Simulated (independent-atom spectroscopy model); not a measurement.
## Li₂Cr₃NiO₈: electron-excited X-ray lines

Material: Li₂Cr₃NiO₈, density 4.375 g/cm³ (from a DFT-relaxed cell). Calculated thin-foil intensities (RBEB ionisation, xraylib yields and rates) for an ideal detector. Only a fixed set of main lines is modelled (Kα, Kβ; from Sc Lℓ, Lη, Lα, Lβ1-4,6,15, Lγ1-3; from Gd Mα and Mβ, which are rough), and Siegbahn partners within 80 eV are merged at their weighted mean. Lines under 0.5 % are left out.

Conditions: 80 keV beam, spectrum up to 40 keV.

Peaks as energy (keV) (assignment, relative intensity): 0.500 (Cr Lℓ, 6.1), 0.510 (Cr Lη, 1.8), 0.525 (O Kα1,2, 100.0), 0.572 (Cr Lα1,2, 38.6), 0.581 (Cr Lβ1, 12.1), 0.652 (Cr Lβ3,4, 2.7), 0.743 (Ni Lℓ, 1.6), 0.851 (Ni Lα1,2, 21.8), 0.868 (Ni Lβ1, 6.0), 0.940 (Ni Lβ3,4, 1.2), 5.412 (Cr Kα1,2, 64.8), 5.947 (Cr Kβ1,3, 8.3), 7.472 (Ni Kα1,2, 19.2), 8.265 (Ni Kβ1,3, 2.6).

No peak is listed for Li: its lines are not excited, lie outside the range or fall under the cut.
